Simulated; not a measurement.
# How far is this Zn3SO2 from the hull?

Method: DFT PBE, scalar-relativistic, plane waves, PAW. All cells share a 420 eV cutoff and Γ-centred k meshes spaced at most about 0.3 Å⁻¹ (about 0.25 or finer for metals, 2π included). No spin polarisation.

The zero of energy is the elements' standard structures at the same level (O₂ as a molecule); no fitted shifts are applied.

Temperature and zero-point effects are left out. The reference form of S is held partly by dispersion forces, which this level lacks.

The competitors are the elements and 13 reference phases of this chemical system (from databases or known types, among them S3O4, S8O, SO2, SO3, SO4, Zn3S2O9, Zn5O12, ZnO), relaxed at the same level; other known phases may be missing.

The candidate was reached from: O/S ordered on a cell of ZnS.

```yaml
crystal:
  lattice:
    - [3.45905, 0.00000, 0.00000]
    - [-1.72952, 2.99562, 0.00000]
    - [0.00000, 0.00000, 17.03315]
  atoms:
    - { symbol: Zn, position: [0.00000, 0.00000, 0.98488] }
    - { symbol: Zn, position: [0.00000, 0.00000, 0.48488] }
    - { symbol: Zn, position: [0.33333, 0.66667, 0.18381] }
    - { symbol: Zn, position: [0.66667, 0.33333, 0.68381] }
    - { symbol: Zn, position: [0.66667, 0.33333, 0.33353] }
    - { symbol: Zn, position: [0.33333, 0.66667, 0.83352] }
    - { symbol: S, position: [0.00000, 0.00000, 0.12217] }
    - { symbol: S, position: [0.00000, 0.00000, 0.62217] }
    - { symbol: O, position: [0.33333, 0.66667, 0.30012] }
    - { symbol: O, position: [0.66667, 0.33333, 0.80012] }
    - { symbol: O, position: [0.66667, 0.33333, 0.45050] }
    - { symbol: O, position: [0.33333, 0.66667, 0.95050] }
```

The lowest competing mixture at this composition:

```tsv
phase	space group	source	share of atoms	ΔE_f (eV/atom)
ZnO	P6_3mc (No. 186)	COD	0.6667	-1.424
ZnS	F-43m (No. 216)	COD	0.3333	-0.822
```

**Question.** What are the hull's energy here, the candidate's formation energy and its margin?

**Answer.** The hull lies at -1.223 eV/atom, the weighted sum of the last column. The candidate has -1.099 eV/atom, which is 124 meV/atom above it. The candidate matches no cell in the subsets of the Crystallography Open Database and the Materials Project at hand. It is metastable at best. Whether it is a true minimum wasn't tested by phonons.
